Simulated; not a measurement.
TiCo:
```yaml
crystal:
  lattice:
    - [2.98868, 0.00000, 0.00000]
    - [0.00000, 2.98868, 0.00000]
    - [0.00000, 0.00000, 2.98868]
  atoms:
    - { symbol: Ti, position: [0.00000, 0.00000, 0.00000] }
    - { symbol: Co, position: [0.50000, 0.50000, 0.50000] }
```

Relaxed with r²SCAN. The run started spin-polarised and ended ferrimagnetic.

Problem. Map the electron localisation function on the plane through (0.000, 0.000, 0.000) spanned by u = [1, 0, 0] and v = [0, 1, 1] in lattice vectors, from r²SCAN (plane waves, PAW).

Solution. x is the fraction of u, y of v (the angle between them is 90°; rows are the nearest grid lines); atoms in the plane: Ti at (0.00, 0.00), Co at (0.50, 0.50).
```
y \ x   0.000  0.0625  0.188  0.250  0.375  0.438  0.562  0.625  0.750  0.812  0.938   1.00
------  -----  ------  -----  -----  -----  -----  -----  -----  -----  -----  -----  -----
1.00    0.007   0.076  0.626  0.446  0.077  0.158  0.158  0.077  0.446  0.626  0.076  0.007
0.905   0.517   0.585  0.586  0.292  0.130  0.268  0.268  0.130  0.292  0.586  0.585  0.517
0.857   0.650   0.643  0.368  0.158  0.227  0.370  0.370  0.227  0.158  0.368  0.643  0.650
0.762   0.129   0.126  0.159  0.235  0.297  0.270  0.270  0.297  0.235  0.159  0.126  0.129
0.714   0.188   0.202  0.288  0.288  0.217  0.197  0.197  0.217  0.288  0.288  0.202  0.188
0.619   0.496   0.459  0.203  0.188  0.404  0.545  0.545  0.404  0.188  0.203  0.459  0.496
0.524   0.498   0.413  0.111  0.164  0.824  0.966  0.966  0.824  0.164  0.111  0.413  0.498
0.476   0.498   0.413  0.111  0.164  0.824  0.966  0.966  0.824  0.164  0.111  0.413  0.498
0.381   0.496   0.459  0.203  0.188  0.404  0.545  0.545  0.404  0.188  0.203  0.459  0.496
0.286   0.188   0.202  0.288  0.288  0.217  0.197  0.197  0.217  0.288  0.288  0.202  0.188
0.238   0.129   0.126  0.159  0.235  0.297  0.270  0.270  0.297  0.235  0.159  0.126  0.129
0.143   0.650   0.643  0.368  0.158  0.227  0.370  0.370  0.227  0.158  0.368  0.643  0.650
0.0952  0.517   0.585  0.586  0.292  0.130  0.268  0.268  0.130  0.292  0.586  0.585  0.517
0.000   0.007   0.076  0.626  0.446  0.077  0.158  0.158  0.077  0.446  0.626  0.076  0.007
```

The density is the valence pseudo-density with augmentation charge, so density and ELF within about 1 Å of a nucleus are not all-electron values.

Space group Pm-3m (CsCl type). The r²SCAN relaxation kept the symmetry of its start, as lowered by the spin order. Spin order of the final state: ferrimagnetic, chosen from 4 collinear starts compared on coarse meshes (ties went to the first, and starts can fall back to one state), not a proven ground state. Other orbital occupations within this spin state were not tried.

Potentials: the later of the program's two PAW sets.
